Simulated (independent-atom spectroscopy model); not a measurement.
**X-ray reflectivity of C / CaF₂ / Al₂O₃ / InP / Si**

Simulated: specular X-ray reflectivity by Parratt recursion with Névot-Croce roughness and Henke factors; no beam divergence or background; θ is the grazing angle of incidence, not 2θ. Photon energy 8047.8 eV; layers from the top.

```
layer  density (g/cm³)  thickness (nm)  roughness of its top (nm)
    C             2.19            7.45                       0.54
 CaF₂             2.92              24                       0.49
Al₂O₃             3.86            8.08                       0.55
  InP             4.67            9.52                       0.62
   Si             2.33       substrate                       0.97
```

```tsv
θ (°)	log₁₀ R
0.07	0.00
0.09	0.00
0.11	0.00
0.13	0.00
0.15	-0.01
0.17	-0.01
0.19	-0.01
0.21	-0.02
0.23	-0.05
0.25	-0.17
0.27	-1.23
0.29	-0.39
0.31	-0.78
0.33	-1.26
0.35	-1.22
0.37	-1.92
0.39	-2.83
0.41	-2.15
0.43	-2.99
0.45	-2.57
0.47	-1.98
0.49	-2.05
0.51	-2.71
0.53	-3.27
0.55	-2.57
0.57	-2.62
0.59	-2.93
0.61	-2.65
0.63	-2.44
0.65	-2.59
0.67	-3.37
0.69	-3.66
0.71	-2.80
0.73	-2.67
0.75	-2.92
0.77	-3.62
0.79	-4.10
0.81	-3.61
0.83	-3.75
0.85	-4.21
0.87	-3.85
0.89	-3.62
0.91	-3.82
0.93	-4.77
0.95	-4.59
0.97	-3.94
0.99	-3.91
1.01	-4.20
1.03	-4.32
1.05	-4.14
```

The reflectivity stays below one half from 0.27° on. Away from its ends the grid shows 11 minima deeper than 0.02 in log₁₀ R, and log₁₀ R is -4.1 at 1.05°.
